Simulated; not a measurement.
## LiGeN polymorphs, one row open

Computed with DFT PBE, scalar-relativistic, plane waves, PAW. All cells share a 420 eV cutoff and Γ-centred k meshes spaced about 0.3 Å⁻¹ or finer (0.25 for metals, 2π included). No spin polarisation.

Temperature and zero-point effects are left out. Rows are sorted by volume; energies count from the lowest form computed. Coordination counts N atoms around Ge and Li (those within 1.25 times the shortest such distance or 1.15 times the sum of covalent radii).

| row | form | source | atoms | coordination | V (Å³/atom) | gap on mesh (eV) | ΔE (meV/atom) |
| --- | --- | --- | --- | --- | --- | --- | --- |
| 1 | P6_3mc | invented | 6 | Li 3, Ge 3 | 12.4 | 1.46 | 2 |
| 2 | P3m1 | invented | 3 | Li 3, Ge 3 | 12.4 | 1.28 | 0 |
| 3 | R3m | invented | 3 | Li 3, Ge 3 | 12.6 | 1.55 | ? |
| 4 | P6_3mc | invented | 6 | Li 3, Ge 3 | 12.7 | 1.16 | 26 |
| 5 | Pnma | invented | 12 | Li 2, Ge 3 | 13.9 | 0.94 | 94 |

The cell of row 3:

```xyz
3
Lattice="1.5047 0.8687 4.8276 -1.5047 0.8687 4.8276 0.0000 -1.7374 4.8276" Properties=species:S:1:pos:R:3 pbc="T T T"
Li    0.0000    0.0000   14.4347
Ge    0.0000    0.0000    7.0789
N     0.0000    0.0000   10.8992
```

Q: How far above the lowest form does the open row lie?

A: 24 meV/atom, which puts it above row 1 and level, within the accuracy, with row 4. Counting N atoms around Ge and Li, row 3 and the lowest form (row 2) both have Li 3, Ge 3.

An observed structure of this formula, if there is one, may be missing.

Kohn–Sham gaps at this level usually fall short of measured ones. Cells relaxed within their symmetry can be saddle points. Some types were kept out of the candidates beforehand, so the set may lack a known form.

Timing: 11 of the runs behind this (3 unconverged or failed) lasted 8 s to 4.6 min of wall time each (median 52 s), on 1 to 3 threads of Intel Xeon Platinum 8259CL (Skylake/Cascade Lake). Of these: PBE cell relaxation (7 runs, 3 to 12 atoms), 8 s to 2.6 min each on one thread; PBE phonon run, 4.6 min on 3 threads. This isn't a like-for-like benchmark. The hosts were shared, and the program was a development build.
